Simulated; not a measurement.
**HfS3 and its competing phases**

Method: DFT PBE, scalar-relativistic, plane waves, PAW. All cells share a 420 eV cutoff and Γ-centred k meshes spaced at most about 0.3 Å⁻¹ (about 0.25 or finer for metals, 2π included). No spin polarisation.

Energies over the elements count from the elements' standard structures at the same level, with no fitted energy shifts.

These are static total energies at zero pressure. No dispersion correction is applied, so the spacing and binding between layers, chains or molecules are poorly described (P2_1/m), and this can change margins and order among such cells. These runs have no spin–orbit coupling, which can matter for Hf. The reference form of S is held partly by dispersion forces, which this level lacks.

The competitors are the elements and 4 reference phases of this chemical system (from databases or known types: Hf2S, HfS, HfS2, HfS3), relaxed at the same level; other known phases may be missing.

The candidate was reached from: anti-Li3N type (P6/mmm).

Space group P6/mmm (No. 191). a = 4.642 Å, b = 4.642 Å, c = 4.942 Å, α = 90.00°, β = 90.00°, γ = 120.00°
```json
{"atom": "Hf", "site": "1a", "symmetry": "6/mmm", "x": "0.0000", "y": "0.0000", "z": "0.0000"}
{"atom": "S", "site": "1b", "symmetry": "6/mmm", "x": "0.0000", "y": "0.0000", "z": "0.5000"}
{"atom": "S", "site": "2c", "symmetry": "-6m2", "x": "0.3333", "y": "0.6667", "z": "0.0000"}
```

Question: Is it stable, and against what?

Answer: Not the lowest form: another structure of the same formula lies lower. Its formation energy is -0.566 eV/atom. The lowest competing phase at this composition is this:

| phase | space group | source | share of atoms | ΔE_f (eV/atom) |
| --- | --- | --- | --- | --- |
| HfS3 | P2_1/m (No. 11) | Materials Project | 1.0000 | -1.192 |

The candidate lies 0.63 eV/atom above this phase. The candidate matches no cell in the subsets of the Crystallography Open Database and the Materials Project at hand. The margin is far too high for a likely synthesis. It has the anti-Li3N type.
